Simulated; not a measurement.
Co:
```
Co
1.0
    2.46838     0.00000     0.00000
   -1.23419     2.13768     0.00000
    0.00000     0.00000     4.01941
Co
2
Direct
  0.33333   0.66667   0.25000
  0.66667   0.33333   0.75000
```
The run started spin-polarised and ended ferromagnetic.

Relaxed with r²SCAN.

Q: Map the valence electron density (e/Å³), cut off at 9 on the plane through (0.333, 0.667, 0.250) spanned by u = [1, 1, 0] and v = [1, -1, 0] in lattice vectors, from r²SCAN in a plane-wave PAW code.

A: x is the fraction of u, y of v (the angle between them is 90°; rows are the nearest grid lines); atoms in the plane: Co at (0.00, 0.00), Co at (0.50, 0.50).
```
|@@@@-.     .-@@@@|
|@@@#:       :#@@@|
|@@#-.       .-#@@|
|--:.         .:--|
|                 |
|                 |
|                 |
|      .....      |
|     :=*#*=:     |
|    :+@@@@@+:    |
|   .-@@@@@@@-.   |
|   .-@@@@@@@-.   |
|    :+@@@@@+:    |
|     :=*#*=:     |
|      .....      |
|                 |
|                 |
|                 |
|--:.         .:--|
|@@#-.       .-#@@|
|@@@#:       :#@@@|
|@@@@-.     .-@@@@|
```
Scale: ten equal steps from 0.288 (start of ' ') to 9.00 (end of '@'), in the order ' .:-=+*#%@'; x runs from 0.000 to 1.00, y from 0.000 (bottom) to 1.00 (top).

The density is the valence pseudo-density with augmentation charge, so density and ELF within about 1 Å of a nucleus are not all-electron values.

Space group P6_3/mmc (hcp (Mg type)). Symmetry was held in the r²SCAN relaxation. The final state is ferromagnetic, chosen from 5 collinear starts compared on coarse meshes (ties went to the first, and starts can fall back to one state), not a proven ground state. Textbook magnetic order: ferromagnetic. Other orbital occupations within this spin state were not tried. For itinerant 3d metals, meta-GGAs of the SCAN family and hybrids are commonly reported to give too large moments.

Potentials: the earlier of the program's two PAW sets. The files were generated under PBE; for other functionals the program regenerates the frozen cores, and for LDA and PBEsol the local potential too.
